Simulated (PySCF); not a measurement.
# What different calculations give for C4H9NSi (SMILES C=C1[SiH2]N[C@H]1C)

```
quantity                         value                    level  conditions
--------------------------  ----------  -----------------------  ----------
dipole moment                   0.77 D  M06-2X/def2-TZVP, PySCF         [1]
dipole moment                   0.96 D     PBE/def2-TZVP, PySCF         [1]
highest occupied level        -7.97 eV  M06-2X/def2-TZVP, PySCF         [1]
highest occupied level        -5.35 eV     PBE/def2-TZVP, PySCF         [1]
mean static polarisability  79.1 bohr³  M06-2X/def2-TZVP, PySCF         [1]
mean static polarisability  83.2 bohr³     PBE/def2-TZVP, PySCF         [1]
orbital gap                    8.53 eV  M06-2X/def2-TZVP, PySCF         [1]
orbital gap                    4.02 eV     PBE/def2-TZVP, PySCF         [1]
```

[1] gas phase, geometry ωB97X-D3(BJ)/def2-SVP.

Each value carries the errors of the level beside it; levels differ from row to row.
